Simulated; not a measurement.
Input and command of a calculation (plane waves; scalar-relativistic PAW potentials unless the input names others):

```yaml
crystal:
  lattice:
    - [3.8747452651, 0.0, 0.0]
    - [0.0, 3.8747452651, 0.0]
    - [0.0, 0.0, 3.8747452651]
  atoms:
    - { symbol: Cd, position: [0.0, 0.0, 0.0] }
    - { symbol: Pd, position: [0.0, 0.5, 0.5] }
    - { symbol: Pd, position: [0.5, 0.0, 0.5] }
    - { symbol: Pd, position: [0.5, 0.5, 0.0] }
basis:
  ecutwfc: 420
kpoints:
  mp_grid: { grid: [10, 10, 10], kspacing: 0.3 }
hamiltonian:
  xc: pbesol
scf:
  occupations: { method: gaussian, width: 0.1 }
  max_iter: 75
output:
  forces: true
  eigenvalues: true
  stress: true
```

```bash
dft run input.yaml --threads 1 --pin off --max-ram 1331MiB --backend cpu --events-out ev --progress --plain --runs-dir out
```

Problem. What will the program do with this input?

Solution. The program refuses it, because of a mesh typed together with a spacing (kpoints.mp_grid.kspacing: not typed → 0.3). Without that key it is accepted.

Abridged log:
```
Error: invalid value for `kpoints.mp_grid.kspacing`: mutually exclusive with `grid` — set one or the other
```